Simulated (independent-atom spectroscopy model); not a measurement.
Calculated for a thin film: kinematic factor at the mean atomic weight, Rutherford cross section in the laboratory frame with L'Ecuyer screening, area = atoms × cross section. Energy loss, isotope splitting and nuclear resonances are left out, resolution is ideal, and atoms about as light as the ion give no peak. Conditions: 2 MeV ⁷Li ions, scattering angle 150°.

Task: Which composition gives this spectrum?

```
energy (keV)  relative intensity
         871                 7.3
        1706                68.8
        1759               100.0
```

In this model the signal per atom, relative to the largest, is 0.0367 for the peak at 871, 0.688 for the peak at 1706, 1.00 for the peak at 1759.

A. Ho₂TlS
B. Ho₂Tl₃S₃
C. HoTlS₂
D. Ho₂Tl₃S₂

Result: C. Assignments: 871 S, 1706 Ho, 1759 Tl. Intensity over signal per atom gives S 7.3/0.0367 ≈ 200, Ho 68.8/0.688 ≈ 100, Tl 100.0/1.00 ≈ 100, in the ratio 2 : 1 : 1.
